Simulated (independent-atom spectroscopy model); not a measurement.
Calculated thin-foil intensities (RBEB ionisation, xraylib yields and rates) for an ideal detector. Only a fixed set of main lines is modelled (Kα, Kβ; from Sc Lℓ, Lη, Lα, Lβ1-4,6,15, Lγ1-3; from Gd Mα and Mβ, which are rough), and Siegbahn partners within 80 eV are merged at their weighted mean. Lines under 0.5 % are left out. Conditions: 200 keV beam, spectrum up to 20 keV.

Question: Every element of the compound shows at least one peak. Which elements are present, and in what ratio?

| energy (keV) | relative intensity |
| --- | --- |
| 0.277 | 18.0 |
| 1.405 | 54.9 |
| 1.449 | 18.8 |
| 1.740 | 39.8 |
| 1.836 | 1.1 |
| 2.253 | 3.8 |
| 2.382 | 1.1 |
| 2.558 | 100.0 |
| 2.683 | 36.2 |
| 2.755 | 8.3 |
| 2.763 | 0.68 |
| 2.836 | 5.5 |
| 2.965 | 2.0 |
| 3.181 | 1.4 |
| 6.151 | 1.9 |
| 6.944 | 44.9 |
| 7.058 | 0.53 |
| 7.745 | 3.8 |
| 7.811 | 19.7 |
| 7.939 | 5.1 |
| 8.189 | 7.6 |
| 9.088 | 3.5 |
| 9.412 | 2.2 |
| 19.150 | 13.5 |
| 19.279 | 25.6 |

In this model the signal per atom, relative to the largest, is 0.329 for the peak at 0.277, 1.00 for the peak at 1.405, 0.726 for the peak at 1.740, 0.911 for the peak at 2.558.

Answer: ErSiRu₂C. Assignments: 0.277 C Kα1,2, 1.405 Er Mα1,2, 1.449 Er Mβ, 1.740 Si Kα1,2, 1.836 Si Kβ1,3, 2.253 Ru Lℓ, 2.382 Ru Lη, 2.558 Ru Lα1,2, 2.683 Ru Lβ1, 2.755 Ru Lβ3,4, 2.763 Ru Lβ6, 2.836 Ru Lβ2,15, 2.965 Ru Lγ1, 3.181 Ru Lγ2,3, 6.151 Er Lℓ, 6.944 Er Lα1,2, 7.058 Er Lη, 7.745 Er Lβ4, 7.811 Er Lβ1, 7.939 Er Lβ3, 8.189 Er Lβ2,15, 9.088 Er Lγ1, 9.412 Er Lγ2,3, 19.150 Ru Kα2, 19.279 Ru Kα1. Intensity over signal per atom gives C 18.0/0.329 ≈ 55, Er 54.9/1.00 ≈ 55, Si 39.8/0.726 ≈ 55, Ru 100.0/0.911 ≈ 110, in the ratio 1 : 1 : 1 : 2.
